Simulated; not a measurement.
**Screening candidate structures of Ta₂Nb₃B**

Computed with DFT PBE, scalar-relativistic, plane waves, PAW. The screen uses 420 eV, coarse Γ-centred meshes (up to 0.6 Å⁻¹ on the start cell), Gaussian smearing of 0.2 eV, tolerances of 0.08 eV/Å and 0.8 GPa and 16 steps at most, with the symmetry of each start kept. No spin polarisation. Energies are free energies per atom, good to about 0.1 eV/atom between metallic cells, end volumes are rough, and groups of ends are read at 0.1 Å.

The candidates are structure types from databases with the species swapped, cells proposed by chemical analogy and random cells on Wyckoff sites, with guessed sizes.

| # | made from | sites | V start (Å³/atom) |
| --- | --- | --- | --- |
| 1 | proposed by analogy (I4/mmm) | Ta 4e; Nb 4e, 2a; B 2b | 16.0 |
| 2 | random sites (P-3m1) | Ta 2d; Nb 2c, 1a; B 1b | 18.4 |
| 3 | random sites (P6/mmm) | Ta 2c; Nb 2e, 1a; B 1b | 17.9 |
| 4 | random sites (P4/mmm) | Ta 2e; Nb 2h, 1b; B 1c | 16.8 |
| 5 | random sites (P4mm) | Ta 2c; Nb 1b, 2c; B 1b | 18.0 |
| 6 | random sites (P4/mmm) | Ta 2h; Nb 1c, 2f; B 1a | 16.2 |
| 7 | proposed by analogy (R-3m) | Ta 6c; Nb 3b, 6c; B 3a | 16.0 |
| 8 | Pr3MgAl2 cell (P4/mmm) | Ta 2g; Nb 2h, 1d; B 1a | 18.0 |
| 9 | Hf2Sb3Pd cell (P-4m2) | Ta 2g; Nb 2g, 1a; B 1b | 13.9 |
| 10 | random sites (P6/mmm) | Ta 2d; Nb 2c, 1a; B 1b | 17.7 |
| 11 | Ti2CuSb3 cell (P-4m2) | Ta 2g; Nb 2g, 1b; B 1a | 15.1 |
| 12 | Li2CeO3 cell (Cmmm) | Ta 4j; Nb 4j, 2b; B 2a | 14.0 |
| 13 | proposed by analogy (P-6m2) | Ta 2h; Nb 2i, 1b; B 1a | 16.0 |
| 14 | YB2Rh3 cell (P6/mmm) | Ta 2d; Nb 3f; B 1b | 14.7 |
| 15 | random sites (P6/mmm) | Ta 2d; Nb 3f; B 1a | 14.6 |
| 16 | random sites (P6/mmm) | Ta 2e; Nb 3g; B 1b | 16.4 |
| 17 | Li3LaBi2 cell (P-3m1) | Ta 2d; Nb 2d, 1b; B 1a | 17.0 |
| 18 | TbSi2Rh3 cell (P6/mmm) | Ta 2c; Nb 3g; B 1a | 14.7 |
| 19 | Zr3TiCu2 cell (P4mm) | Ta 1a, 1b; Nb 1a, 1a, 1b; B 1b | 18.1 |
| 20 | random sites (P6/mmm) | Ta 2e; Nb 3f; B 1b | 16.3 |

Question: Rank the ends, and say which starts fall together.

Answer: The lowest end has space group I4/mmm (No. 139) and 16.7 Å³/atom; only candidate 1 reaches it. The lowest start before relaxing, candidate 1, is that one. 2 other ends lie within 0.1 eV/atom of it, so the top isn't resolved yet.

```
 #  E start (eV/atom)  E end (eV/atom)  end group  V end (Å³/atom)       finished  same end as
 1               0.04             0.00     I4/mmm             16.7            yes            -
 8               0.54             0.09     P4/mmm             16.1            yes            -
 7               0.23             0.10       R-3m             16.8            yes            -
19               0.49             0.10       P4mm             16.1            yes            -
13               0.31             0.27      P-6m2             16.9            yes            -
 9               0.90             0.30      P-4m2             16.9            yes            -
11               0.65             0.30      P-4m2             16.9            yes            9
17               1.46             0.38      P-3m1             16.3            yes            -
12               3.25             0.39       Cmmm             17.0  stopped early            -
 5               1.65             0.77       P4mm             18.1            yes            -
10               2.56             1.01     P6/mmm             17.6            yes            -
 2               3.07             1.04      P-3m1             18.6  stopped early            -
15               3.28             1.07     P6/mmm             19.8            yes            -
18               2.91             1.34     P6/mmm             19.1            yes            -
14               3.50             1.35     P6/mmm             18.9  stopped early           18
16               5.46             1.67     P6/mmm             26.2            yes            -
20               4.92             1.82     P6/mmm             29.3            yes            -
 4               6.49             1.98     P4/mmm             29.7            yes            -
 3               4.18             2.12     P6/mmm             28.8            yes            -
 6               6.98             2.41     P4/mmm             28.7            yes            -
```

Energies count from the lowest end; groups are read at 0.1 Å. Cells stopped early, at the step cap or the time limit, are upper bounds. Ends are matched loosely, so a merged end can be a slightly distorted copy, and ends listed apart can be strained forms of one structure.

Spin–orbit coupling, which can matter for Ta, is left out. The runs shown took about 7.5 CPU minutes on Intel(R) Xeon(R) 6975P-C (Granite Rapids), a shared host. Some candidate types were left out of the draw beforehand, so a known form may be missing.
